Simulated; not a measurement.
SrO, in the lowest of the structures calculated here: Fm-3m (No. 225), cF8, rock salt type; a = b = c = 5.160 Å, α = β = γ = 90.00°; O 4a (0.000, 0.000, 0.000); Sr 4b (0.500, 0.500, 0.500). Method: r2SCAN (plane waves to 500 eV, PAW, scalar-relativistic). Element references, the lowest calculated here: Sr (Fmmm, a slightly distorted fcc cell), O (C2/m, ferromagnetic, forced by one molecule a cell; α-O2 is antiferromagnetic); gases are represented by their molecular solids.

Total energies (eV/atom, σ → 0; comparable only within this code, potentials and settings):

```tsv
phase	E (eV/atom)
SrO (Fm-3m)	-2063.528
Sr (Fmmm)	-3555.113
O (C2/m)	-566.007
```

What is the formation energy of this Fm-3m form of SrO from the elements?

E_f = -2063.528 − [1 × (-3555.113) + 1 × (-566.007)] / 2 = -2.97 eV/atom (-5.9 eV per formula unit).

Static energies, no anion corrections, no zero-point energy. Values are rounded to 0.01 eV/atom. The compounds carry no spin polarisation.
